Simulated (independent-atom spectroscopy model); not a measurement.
# X-ray reflectivity of Cu / ZnO / HfO₂ / Si

Model calculation of the specular X-ray reflectivity by Parratt recursion with Névot-Croce roughness and Henke factors; no beam divergence or background; θ is the grazing angle of incidence, not 2θ. Photon energy 17479.3 eV; layers from the top.

```
layer  density (g/cm³)  thickness (nm)  roughness of its top (nm)
   Cu             8.43            19.6                       0.46
  ZnO             5.58            12.9                       0.86
 HfO₂             8.45            9.91                       0.91
   Si             2.33       substrate                       0.51
```

(θ (°), log₁₀ R): (0.060, -0.01), (0.070, -0.02), (0.080, -0.02), (0.090, -0.02), (0.100, -0.02), (0.110, -0.03), (0.120, -0.03), (0.130, -0.04), (0.140, -0.04), (0.150, -0.05), (0.160, -0.07), (0.170, -0.11), (0.180, -0.13), (0.190, -0.24), (0.200, -0.79), (0.210, -0.89), (0.220, -1.12), (0.230, -1.39), (0.240, -0.99), (0.250, -1.12), (0.260, -1.65), (0.270, -1.79), (0.280, -1.79), (0.290, -2.27), (0.300, -1.92), (0.310, -1.56), (0.320, -1.61), (0.330, -2.10), (0.340, -2.72), (0.350, -2.12), (0.360, -2.06), (0.370, -2.52), (0.380, -3.19), (0.390, -2.32), (0.400, -2.11), (0.410, -2.28), (0.420, -2.76), (0.430, -2.87), (0.440, -2.63), (0.450, -2.76)

The reflectivity stays below one half from 0.2° on. Away from its ends the grid shows 5 minima deeper than 0.02 in log₁₀ R, and log₁₀ R is -2.8 at 0.45°.
